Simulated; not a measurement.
## Cancellation of cutoff errors in CoO

Theory: DFT r2SCAN, scalar-relativistic, plane waves, PAW.

```
CELL_PARAMETERS angstrom
1.50547 0.86918 2.43993
-1.50547 0.86918 2.43993
0.00000 -1.73837 2.43993
ATOMIC_POSITIONS crystal
Co 0.00000 0.00000 0.00000
O 0.50000 0.50000 0.50000
```

```
Γ-centred k-mesh                                : 12×12×12
occupation rule                                 : Gaussian smearing, 0.02 eV
list of starting moments (μB, in atom order)    : 2.86 0.3
check for lower electronic states after the SCF : asked for but not made
```

A second cell has all atoms moved and the lattice slightly strained:

```yaml
crystal:
  lattice:
    - [1.52104, 0.89067, 2.46366]
    - [-1.49572, 0.88602, 2.44970]
    - [0.00863, -1.74068, 2.44386]
  atoms:
    - { symbol: Co, position: [0.01421, 0.02267, 0.92156] }
    - { symbol: O, position: [0.53620, 0.45722, 0.53379] }
```

It ran on a 10×10×10 mesh, another than the first cell's, which shifts the difference by nearly the same amount at every cutoff. Both were run at several values of the cutoff; energies per atom at zero smearing, errors against the largest value (600 eV), which isn't proved converged itself.

```
cutoff error, first cell (meV) error, second cell (meV)
200 eV                 13508.65                  13678.19
250 eV                  2826.26                   2792.68
300 eV                   488.23                    472.72
350 eV                    62.62                     62.61
500 eV                     2.85                      2.85
```

Question: At the largest value the second cell lies 106.54 meV/atom above the first. What is the error of that difference at each value, and where does each quantity come within 1 meV/atom?

Answer: The error of the difference is the second cell's error less the first's:
| cutoff | difference (meV) | its error (meV) |
| --- | --- | --- |
| 200 eV | 276.08 | 169.54 |
| 250 eV | 72.96 | -33.58 |
| 300 eV | 91.03 | -15.51 |
| 350 eV | 106.52 | -0.01 |
| 500 eV | 106.54 | 0.00 |

No value below the largest brings the first cell's total energy within 1 meV/atom, while the difference is there from 350 eV on. Most of the error cancels, by a factor of about 84 in the median. A missing short wave mostly misdescribes the region near each nucleus, which both cells share; what doesn't cancel comes largely from the change of volume and bonding.

1 further run of this set didn't finish or converge.

Time and hardware: 11 of the runs behind this (r2SCAN single point; inputs of 2 atoms) took 26 s to 2.7 min of wall time each (median 88 s), on one thread of virtual AMD Turin (Zen 5). Launch command: `dft run input.yaml --threads 1 --pin off --max-ram 2560MiB --backend cpu --events-out ev --progress --plain --runs-dir out`. The hosts were shared, and the program was a development build.
